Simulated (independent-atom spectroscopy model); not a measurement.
## X-ray reflectivity of TiN / Cu / In / Si

Calculated: specular X-ray reflectivity by Parratt recursion with Névot-Croce roughness and Henke factors; no beam divergence or background; θ is the grazing angle of incidence, not 2θ. Photon energy 17479.3 eV; layers from the top.

| layer | density (g/cm³) | thickness (nm) | roughness of its top (nm) |
| --- | --- | --- | --- |
| TiN | 4.82 | 2.49 | 0.41 |
| Cu | 7.81 | 2.83 | 0.17 |
| In | 6.8 | 3.61 | 0.22 |
| Si | 2.33 | substrate | 0.7 |

```csv
θ (°),log₁₀ R
0.1,-0.02
0.15,-0.24
0.2,-0.70
0.25,-1.50
0.3,-2.68
0.35,-2.88
0.4,-3.15
0.45,-3.99
0.5,-3.52
0.55,-3.29
0.6,-3.43
0.65,-3.85
0.7,-4.27
0.75,-4.19
0.8,-4.15
0.85,-4.26
0.9,-4.39
0.95,-4.46
1,-4.54
1.05,-4.73
1.1,-5.04
1.15,-5.46
1.2,-5.83
1.25,-5.93
1.3,-5.92
1.35,-5.97
1.4,-6.10
1.45,-6.24
1.5,-6.25
1.55,-6.12
1.6,-5.99
1.65,-5.93
1.7,-5.93
1.75,-5.99
1.8,-6.10
1.85,-6.24
1.9,-6.42
1.95,-6.61
2,-6.82
2.05,-7.04
2.1,-7.25
2.15,-7.40
2.2,-7.40
2.25,-7.30
2.3,-7.19
2.35,-7.12
2.4,-7.09
2.45,-7.09
2.5,-7.14
2.55,-7.21
2.6,-7.32
2.65,-7.46
2.7,-7.62
2.75,-7.79
2.8,-7.97
2.85,-8.10
2.9,-8.17
2.95,-8.16
3,-8.13
3.05,-8.10
```

The reflectivity stays below one half from 0.2° on. Away from its ends the grid shows 5 minima deeper than 0.02 in log₁₀ R, and log₁₀ R is -8.1 at 3.05°.
